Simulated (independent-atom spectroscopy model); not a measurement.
**X-ray reflectivity of Ru / Al₂O₃**

Model calculation of the specular X-ray reflectivity by Parratt recursion with Névot-Croce roughness and Henke factors; no beam divergence or background; θ is the grazing angle of incidence, not 2θ. Photon energy 10000 eV; layers from the top.

```csv
layer,density (g/cm³),thickness (nm),roughness of its top (nm)
Ru,11.84,5.83,0.56
Al₂O₃,3.95,substrate,0.53
```

(θ (°), log₁₀ R): (0.100, -0.01), (0.150, -0.02), (0.200, -0.03), (0.250, -0.11), (0.300, -0.22), (0.350, -0.36), (0.400, -0.54), (0.450, -0.76), (0.500, -1.05), (0.550, -1.40), (0.600, -1.83), (0.650, -2.41), (0.700, -3.13), (0.750, -3.14), (0.800, -2.82), (0.850, -2.67), (0.900, -2.64), (0.950, -2.69), (1.000, -2.81), (1.050, -2.99), (1.100, -3.23), (1.150, -3.57), (1.200, -4.03), (1.250, -4.67), (1.300, -4.85), (1.350, -4.45), (1.400, -4.22), (1.450, -4.12), (1.500, -4.12), (1.550, -4.19), (1.600, -4.31), (1.650, -4.50), (1.700, -4.76), (1.750, -5.11), (1.800, -5.62), (1.850, -6.40), (1.900, -6.35), (1.950, -5.88), (2.000, -5.66), (2.050, -5.58), (2.100, -5.59), (2.150, -5.67), (2.200, -5.80), (2.250, -6.00), (2.300, -6.28), (2.350, -6.65), (2.400, -7.20), (2.450, -8.22), (2.500, -8.08), (2.550, -7.49)

The reflectivity stays below one half from 0.35° on. Away from its ends the grid shows 4 minima deeper than 0.02 in log₁₀ R, and log₁₀ R is -7.5 at 2.55°.
